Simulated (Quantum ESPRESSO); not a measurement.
# Quadrupole interaction in BaSrH$_{3}$I (changed cell)

```
CELL_PARAMETERS angstrom
      4.38566     0.00000     0.00000
     -2.19283     3.79809     0.00000
      0.00000     0.00000     7.97143
ATOMIC_POSITIONS crystal
  Sr 0.66667 0.33333 0.67778
  Ba 0.33333 0.66667 0.31513
  H  0.66667 0.33333 0.37181
  H  0.33333 0.66667 0.64889
  H  0.00000 0.00000 0.50136
  I  0.00000 0.00000 0.98502
```
The cell was made here from a computed Materials Project entry: one of 2 Ba replaced by Sr, cell and atoms relaxed (PBE without dispersion, pw.x of a modified build of Quantum ESPRESSO, symmetry kept). The parent is Ba2H3I in P-3m1; whether this form has been observed was not checked. The swapped cell is a model, not a known phase. Stability against distortions was not tested.

Computed: field gradients by a PBE PAW density (pw.x of Quantum ESPRESSO, JTH datasets) with the all-electron reconstruction of Petrilli and co-workers, 30 Ha, k-mesh 6×6×3 through Γ.

```tsv
site	site symmetry	Vzz (10²¹ V/m²)	η_Q	∣C_Q∣ (MHz)
Sr (atom 1)	3m	2.08	0.00	15.3 (⁸⁷Sr)
Ba (atom 2)	3m	5.55	0.00	32.9 (¹³⁷Ba)
H1 (atom 3)	3m	under 0.2	–	under 0.013 (²H)
H2 (atom 4)	3m	under 0.2	–	under 0.013 (²H)
H3 (atom 5)	3m	under 0.2	–	under 0.013 (²H)
I (atom 6)	3m	9.23	0.00	155 (¹²⁷I)
```

Quadrupole moments taken as inputs (sizes, barn, from the tables of PySCF and pymatgen): ⁸⁷Sr 0.305, ¹³⁷Ba 0.245, ²H 0.00286, ¹²⁷I 0.696.

Convention: |Vzz| is the largest principal value, η_Q = (Vxx − Vyy)/Vzz, |C_Q| = |eQVzz/h|. Cores are frozen. Sr, Ba, I had no test against all-electron runs. Spin–orbit coupling is left out, a limit on Ba, I. The structure is static (0 K, no zero-point motion).
